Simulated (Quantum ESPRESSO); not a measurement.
# Kohn-Sham bands of BaSi$_{2}$ (P-3m1)

```
BaSi2
1.0
    4.06203     0.00000     0.00000
   -2.03101     3.51782     0.00000
    0.00000     0.00000     5.40911
Ba Si
1 2
Direct
  0.00000   0.00000   0.00000
  0.66667   0.33333   0.56424
  0.33333   0.66667   0.43576
```

Materials Project entry mp-7655; symmetrised, unrelaxed at this level. Not found in the COD (Crystallography Open Database) copy used, which has the formula in other groups; not checked further. Method: PBE plane waves in Quantum ESPRESSO 7.5 (PseudoDojo norm-conserving files, 46 Ry, no spin polarisation, no spin-orbit coupling), Bloch states on a 12×12×6 mesh through Γ, Wannier90 4.0.1. Density: 12×12×6 mesh, cold smearing 0.01 Ry. Spin-orbit coupling is left out although heavy elements are present.

Energies are relative to the Fermi level; weights are on the orthonormalised atomic waves of the pseudopotential files, averaged over the group. 18 electrons a cell are treated as valence.

Task: Into which isolated groups do the bands fall, where do they lie and what are they made of?

Result: 
```json
[
 {"bands": "1", "from (eV)": "-27.92", "to (eV)": "-27.82", "filling": "filled", "weight on atomic waves": "Ba 5s 95 %"},
 {"bands": "2–4", "from (eV)": "-13.78", "to (eV)": "-12.76", "filling": "filled", "weight on atomic waves": "Ba 5p 94 %"}
]
```

No gap over 0.05 eV opens at the Fermi level at this level of theory; semilocal functionals close the gap of some real semiconductors.
